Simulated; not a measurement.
Task: Each is relaxed and computed with an electronic-structure code at the PBE level (PAW). Which is the only metal?
A. ZnIn2O4, I-4 (In on 2b, In on 2d, Zn on 2a, O on 8g)
B. InSb, P3_221 (In on 3a, Sb on 3b)
C. InSe, P6_3/mmc (In on 4f, Se on 4f)
D. InP, zinc blende

Result: B, InSb, P3_221 (In on 3a, Sb on 3b). InSb: metal; ZnIn2O4: gap 0.88 eV (direct); InSe: gap 0.76 eV (direct); InP: gap 0.44 eV (direct). Constructed cells (a structure type filled with these elements, in neither database checked): ZnIn2O4, I-4 (In on 2b, In on 2d, Zn on 2a, O on 8g). Typed or built starts, not in the databases checked: InSb, P3_221 (In on 3a, Sb on 3b). Not the usual ambient phase: InSb, P3_221 (In on 3a, Sb on 3b). Weakly bound layers, chains or molecules computed without a dispersion correction, so cells and soft constants are ill determined: InSe, P6_3/mmc (In on 4f, Se on 4f). All cells were relaxed under the symmetry of their starts (and spin orders); stability against distortions was not tested throughout. Scalar-relativistic: spin–orbit coupling is off unless named, which matters more the heavier the elements.

Potentials: the earlier of the program's two PAW sets.
